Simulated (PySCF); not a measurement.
What different calculations give for C2H6ClFSi2 (SMILES F[C@H]1C[SiH2][Si@H]1Cl)

**Molecular properties.** Dipole moment: 2.75 D (M06-2X/def2-TZVP, PySCF) [1]. Dipole moment: 2.27 D (PBE/def2-TZVP, PySCF) [1]. Highest occupied level: -8.65 eV (M06-2X/def2-TZVP, PySCF) [1]. Highest occupied level: -6.41 eV (PBE/def2-TZVP, PySCF) [1]. Mean static polarisability: 87.7 bohr³ (M06-2X/def2-TZVP, PySCF) [1]. Mean static polarisability: 92.0 bohr³ (PBE/def2-TZVP, PySCF) [1]. Orbital gap: 8.69 eV (M06-2X/def2-TZVP, PySCF) [1]. Orbital gap: 4.71 eV (PBE/def2-TZVP, PySCF) [1].

[1] gas phase, geometry B3LYP-D3(BJ)/def2-SVP.

Each value carries the errors of the level beside it; levels differ from row to row.
